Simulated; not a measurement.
Polymorphs and borrowed structures of InAs

InAs was placed in 5 structures, borrowed from other compounds or built from prototypes, and relaxed with PBEsol and then r2SCAN+rVV10, symmetry kept. Energies are static, from a final single point; gaps are the least over its mesh and special points. No spin polarisation and no zero-point or thermal terms; whether a cell exists isn't addressed.

```csv
start,ends in,volume (Å³/atom),"energy, r2SCAN+rVV10 (meV/atom)","gap, r2SCAN+rVV10 (eV)",shaken (PBEsol)
h-MgO type,P6_3/mmc,27.13,261,metal,falls 72 meV
wurtzite,P6_3mc,28.12,6,0.18,returns (16 atoms)
zincblende,F-43m,28.13,0,0.13,returns (16 atoms)
CsCl type,Pm-3m,21.71,548,metal,falls 174 meV
rocksalt,Fm-3m,22.61,200,metal,returns (16 atoms)
```
Energies count from the lowest cell; the last column tells what a randomly displaced small cell does when relaxed without symmetry, which tests only the distortions that fit it.

The two lowest cells, from zincblende and wurtzite, differ by 6 meV an atom, too little for a functional to decide. Other structures, not tried here, could lie lower.

The falls are PBEsol's, in meV an atom on the shaken cell's own mesh; a cell that falls isn't a minimum, and its place in the table may change once it distorts.

The cells in order of energy (the first three):
- zincblende: F-43m, 28.13 Å³ an atom. In has 4 As at 2.63 Å; As has 4 In at 2.63 Å.
- wurtzite: P6_3mc, 28.12 Å³ an atom. In is surrounded by 4 As at 2.63–2.64 Å; As is surrounded by 4 In at 2.63–2.64 Å.
- rocksalt: Fm-3m, 22.61 Å³ an atom. In is surrounded by 6 As at 2.83 Å; As is surrounded by 6 In at 2.83 Å.

The lowest symmetric cell:
```xyz
2
Lattice="0.0000 3.0412 3.0412 3.0412 0.0000 3.0412 3.0412 3.0412 0.0000" Properties=species:S:1:pos:R:3 pbc="T T T"
In    0.0000    0.0000    0.0000
As    1.5206    1.5206    1.5206
```

Spin-orbit coupling is left out, which matters wherever the heavy atoms make up the band edges.

Wall time of the runs: r2SCAN+rVV10 single point (5 runs, 2 to 4 atoms), 3 to 23 s each on 2 threads; r2SCAN+rVV10 relaxation (5 runs, 2 to 4 atoms), 6.2 to 40 s each on 2 threads; PBEsol relaxation (10 runs, 2 to 16 atoms), 1.9 s to 4.7 min each on 2 threads, plus one NVIDIA H100 GPU for 5 of the runs. They ran on 2 threads of AMD EPYC 7R13 (Zen 3), plus one NVIDIA H100 GPU for 5 of the runs. Each time covers all that its run computed. The hosts were shared, so the times are rough. The program was a development build.
